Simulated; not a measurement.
# What DFT gives for LaPd3

```xyz
4
Lattice="0.0000 4.2001 0.0000 4.2001 0.0000 0.0000 2.1000 2.1000 -4.3181" Properties=species:S:1:pos:R:3 pbc="T T T"
Pd    2.1000    4.2001   -2.1590
Pd    4.2001    2.1000   -2.1590
La    0.0000    0.0000    0.0000
Pd    2.1000    2.1000    0.0000
```

The numbers come from plane-wave PAW DFT: r2SCAN, no spin polarisation, 500 eV, 9×9×9 Γ-centred k points, fermi-dirac occupations (width 0.0679 eV). Nothing was relaxed.

**Stress.** The pressure is -1.1 GPa (compression positive), so with the atoms held at these fractions the cell would first shrink. The principal stresses -2.5, -0.3, -0.3 GPa differ, so its shape would change too.
**Formation energy.** -0.70 eV an atom against the elements' usual phases (free molecules for gases, crystals otherwise, with no correction for O₂ or N₂), so it is bound against them; other compounds may still compete. Relaxing would lower it.
**Charges.** Bader charges in e: La +1.49, Pd -0.50. In the mean La gives up most and Pd takes most.
**Electronic structure.** It is a metal, with about 2.5 states/eV a cell as the mean within 0.25 eV of the Fermi level.

Origin: a known structure type with other elements, at an estimated volume, so it need not be a known compound. Caveats: f levels without a U or exact exchange are poorly placed.

The run behind this (4 atoms in its input) took 32 s of wall time on one thread (processor not recorded). The program was a development build.
